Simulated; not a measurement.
Consider the following.

GaSe:
```
CELL_PARAMETERS angstrom
      3.81573     0.00000     0.00000
     -1.90787     3.30452     0.00000
      0.00000     0.00000    18.23412
ATOMIC_POSITIONS crystal
  Ga 0.33333 0.66667 0.18230
  Ga 0.66667 0.33333 0.81770
  Ga 0.66667 0.33333 0.68230
  Ga 0.33333 0.66667 0.31770
  Se 0.33333 0.66667 0.61804
  Se 0.66667 0.33333 0.38196
  Se 0.66667 0.33333 0.11804
  Se 0.33333 0.66667 0.88196
```

This is the PBE-relaxed structure.

**Question.** All from PBE (plane waves, PAW), unless another level is named. Give the band gap.

**Answer.** 1.34 eV (smallest direct gap 1.36 eV).

**Question.** Give the formation energy from the elements (no fitted shifts).

**Answer.** -0.59 eV/atom.

**Question.** Next, the valence-band maximum?

**Answer.** on the K–Γ line, 86 % of the way from K.

**Question.** Give the conduction-band minimum.

**Answer.** at Γ.

Space group P6_3/mmc. Symmetry was held in the PBE relaxation. The volume lies over 15 % above that of the usual cell of this phase: another minimum, or an error of the functional. A crystal of weakly bound layers computed without a dispersion correction: the cell and the soft elastic constants depend strongly on that. The references are the lowest solids computed at this level, not always the standard phases. Spin–orbit coupling is left out wherever it is not named.

Potentials: the earlier of the program's two PAW sets.
